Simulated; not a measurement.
In DFT-PBE with PAW potentials, BN in the NiAs type structure (P6_3/mmc) relaxes to a = 2.500 Å, c = 4.022 Å. B has 6 nearest neighbours from 1.76 Å (octahedral). Against the elements it lies at 58 kJ/mol of atoms, with no fitted shifts.

The Kohn–Sham gap is 1.48 eV (indirect). The valence maximum lies on the Γ–M line, 36 % of the way from Γ and the conduction minimum at K (2 equivalent valleys). The screened hybrid HSE06 puts the gap at 2.49 eV. The electron mass is 0.40, 0.64, 0.64 mₑ (principal values). The hole mass is 0.22, 0.72, 1.4 mₑ (principal values).

An equation-of-state fit gives a bulk modulus of 369 GPa. The relaxed-ion elastic constants in GPa are C11 = 646, C12 = 392, C13 = 35.5, C33 = 1120, C44 = -58.1. Perturbation theory gives ε∞ = 8.17 (xx = yy), 9.33 (zz). Born charges are B +3.59, N -3.59 e. The phonon dispersion is unstable, down to 754i cm⁻¹. Without the LO–TO term the highest mode at Γ lies at 1098 cm⁻¹. Bader charges are B +1.98, N -1.98 e.

The cell is a constructed one: a structure type filled with these elements. Its sites differ from those of the usual phase in this space group: another stacking or structure type. The cell was relaxed with PBE under the symmetry of its start. Its formation energy is positive at this level, so the cell may be metastable or incomplete. The references are the lowest solids computed at this level, not always the standard phases (solids in place of the gases).

Potentials: the later of the program's two PAW sets.
